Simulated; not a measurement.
A starting guess for BC$_{5}$:

```
CELL_PARAMETERS angstrom
      2.56000     0.00000     0.00000
     -1.28000     2.21703     0.00000
      0.00000     0.00000     6.37344
ATOMIC_POSITIONS crystal
  B  0.00000 0.00000 0.00000
  C  0.33333 0.66667 0.11508
  C  0.33333 0.66667 0.35749
  C  0.66667 0.33333 0.42810
  C  0.66667 0.33333 0.67051
  C  0.00000 0.00000 0.74111
```

What pressure and largest force component does DFT-PBE with PAW potentials find here?

-1.0 GPa and 2.76 eV/Å.

Cell and atoms are relaxed under the start's symmetry. What changes?

The volume shrinks by 0.4 % and the energy changes by -31 meV/atom; space group P3m1. Structure at the end of this first relaxation, on a coarse k-mesh:
```
CELL_PARAMETERS angstrom
      2.54997     0.00000     0.00000
     -1.27499     2.20834     0.00000
      0.00000     0.00000     6.39830
ATOMIC_POSITIONS crystal
  B  0.00000 0.00000 0.00306
  C  0.33333 0.66667 0.11175
  C  0.33333 0.66667 0.34598
  C  0.66667 0.33333 0.42919
  C  0.66667 0.33333 0.67139
  C  0.00000 0.00000 0.75092
```

The start of the workflow was typed in or built on a structure type; the Crystallography Open Database copy checked does not list it. Its standing as an ambient phase is unchecked. The PBE relaxation kept the symmetry of its start; its stability against distortions is not shown here. Its formation energy is positive at this level, so the cell may be metastable or incomplete.

Potentials: the later of the program's two PAW sets.
